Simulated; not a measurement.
Monolayer Ti2NS2 (M2XT2 MXene (fcc sites)-type, P-3m1 in the vacuum cell, 5 atoms) under equal strain ε along x and y, atoms relaxed, DFT-r²SCAN+D4 with PAW potentials. Strained cells keep size and symmetry, so buckling is not allowed; words on stability below refer to the unstrained layer.

```csv
ε (%),tension xx (N/m)
-4,-12.50
-2,-5.85
0,0.00
2,4.91
4,?
```

Q: Fit the shown tensions and predict the withheld one.

A: A parabola gives σ = -0.02 + 268.7ε + (-1087)ε² N/m, whose slope estimates C11 + C12. At ε = 0.04 that is 8.99 N/m. The run itself gave 8.98 N/m.

The layer was typed in or built on a layer type; whether it exists free-standing was not checked. The cell was relaxed with r²SCAN+D4 under the symmetry of its start; its stability against distortions is not shown here. The workflow began spin-polarised and lost its moments.

Potentials: the later of the program's two PAW sets.
